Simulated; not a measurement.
NiO:
```xyz
4
Lattice="1.4615 0.8438 4.7249 -1.4615 0.8438 4.7249 0.0000 -1.6876 4.7249" Properties=species:S:1:pos:R:3 pbc="T T T"
Ni     0.0000     0.0000     0.0000
O      0.0000     0.0000    10.6311
Ni     0.0000     0.0000     7.0874
O      0.0000     0.0000     3.5437
```
The run is spin-polarised; directions of the spins, atom by atom: ↑ 0 ↓ 0.

Relaxed with PBEsol.

Task: Give the optical modes at the zone centre with their infrared activity from DFPT, PBEsol in a plane-wave PAW code.

Result: Transverse frequencies, without the LO–TO term; a row sums one degenerate level.

```json
[
 {"ω (cm⁻¹)": "191", "degeneracy": "2", "IR ((D/Å)²/amu)": "0.00", "activity": "IR-inactive"},
 {"ω (cm⁻¹)": "273", "degeneracy": "2", "IR ((D/Å)²/amu)": "0.00", "activity": "IR-inactive"},
 {"ω (cm⁻¹)": "277", "degeneracy": "1", "IR ((D/Å)²/amu)": "0.00", "activity": "IR-inactive"},
 {"ω (cm⁻¹)": "322", "degeneracy": "1", "IR ((D/Å)²/amu)": "24.47", "activity": "IR"},
 {"ω (cm⁻¹)": "373", "degeneracy": "2", "IR ((D/Å)²/amu)": "34.89", "activity": "IR"},
 {"ω (cm⁻¹)": "432", "degeneracy": "1", "IR ((D/Å)²/amu)": "0.00", "activity": "IR-inactive"}
]
```

Task: How high does the top mode go among those that the LO–TO term moves?

Result: 433 cm⁻¹ for q along x, 433 cm⁻¹ for q along y, 412 cm⁻¹ for q along z.

Space group R-3m (nearly rock salt). The cell lies within 0.08 Å of space group Fm-3m (rock salt), so the lower symmetry may be a remainder of the relaxation or due to the spin order. The cell was relaxed with PBEsol under the symmetry of its start, as lowered by the spin order. Magnetic state: antiferromagnetic, chosen from 5 collinear starts compared on coarse meshes (ties went to the first, and starts can fall back to one state), not a proven ground state. Textbook magnetic order: antiferromagnetic. No Hubbard U is applied.

Potentials: the later of the program's two PAW sets.
